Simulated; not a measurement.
TiOs₃: energy from the work of forces and stress

```
CELL_PARAMETERS angstrom
3.88773 0.00000 0.00000
0.00000 3.88773 0.00000
0.00000 0.00000 3.88773
ATOMIC_POSITIONS crystal
Ti 0.00000 0.00000 0.00000
Os 0.50000 0.50000 0.00000
Os 0.50000 0.00000 0.50000
Os 0.00000 0.50000 0.50000
```

All numbers below come from DFT PBEsol, scalar-relativistic, plane waves, PAW.

Plane waves to 420 eV, a k mesh through Γ of 12×12×12 on the computed 4-atom cell and Gaussian smearing (0.10 eV); no spin polarisation.

At the start the stress (GPa, compression positive, xx yy zz yz xz xy) is -10.52 -10.52 -10.52 0.00 0.00 0.00 and all forces are under 0.005 eV/Å. Each variant moves atoms by u and then strains the cell by ε, so an atom ends at (r + u)(1 + ε); shears are tensor components, each standing twice in ε. The starting volume is 58.76 Å³.

Variant 1: strain (xx yy zz yz xz xy, %) -1.82 -1.82 -1.82 0.00 0.00 0.00. There the stress is 7.29 7.29 7.29 0.00 0.00 0.00 GPa.

Variant 2: strain (xx yy zz yz xz xy, %) -3.83 -3.83 -3.83 -1.00 -1.00 1.00, moves (Å) Ti1 (0.222, 0.222, -0.222); Os2 (-0.010, -0.031, 0.181); Os3 (-0.031, -0.181, 0.010); Os4 (-0.181, -0.010, 0.031). There the stress is 53.60 53.60 53.60 7.05 7.05 -7.05 GPa and the forces (eV/Å) are Ti1 (-3.00, -3.00, 3.00); Os2 (-0.05, 0.05, -3.00); Os3 (0.05, 3.00, 0.05); Os4 (3.00, -0.05, -0.05).

Variant 3: strain (xx yy zz yz xz xy, %) 2.45 2.45 2.45 0.00 0.00 0.00. There the stress is -27.81 -27.81 -27.81 0.00 0.00 0.00 GPa.

Variant 4: strain (xx yy zz yz xz xy, %) 1.27 1.27 1.27 0.00 0.00 0.00. There the stress is -20.29 -20.29 -20.29 0.00 0.00 0.00 GPa.

**Question.** Estimate each change of free energy from forces and stresses by the trapezoid rule along the path (r + tu)(1 + tε), t from 0 to 1, and compare with the computed change.

**Answer.** The derivative of the energy along the path is −F·u(1 + tε) for the atoms and −V σ(1 + tε)⁻¹ : ε for the cell, with F, σ and V taken at t (σ positive in compression; 1 eV/Å³ = 160.2 GPa). Averaging t = 0 and t = 1 gives, in meV per atom:
```tsv
variant	work on atoms	work on cell	sum	computed
1	0.0	-8.7	-8.7	-10.2
2	442.9	225.7	668.5	516.3
3	0.0	133.9	133.9	136.9
4	0.0	54.5	54.5	55.0
```

The rule is exact for a quadratic energy surface and overshoots a term ct³ by c/2, so the difference between the last two columns measures the net anharmonic part along the path (terms of opposite sign can cancel, and the finite basis adds a little): 1 to 29 % here. The largest difference belongs to a path far outside the harmonic range.

Spin–orbit coupling is left out, which can shift energies with elements as heavy as these. Spin polarisation was left out, and a magnetic state may lie lower.

Timing: 5 timed runs behind this (PBEsol single point; inputs of 4 atoms) needed 10 to 39 s of wall time each (median 10 s), on one thread (processor not recorded). Launch command: `dft run input.yaml --threads 1 --pin off --max-ram 1331MiB --backend cpu --events-out ev --progress --plain --runs-dir out`. The program was a development build.
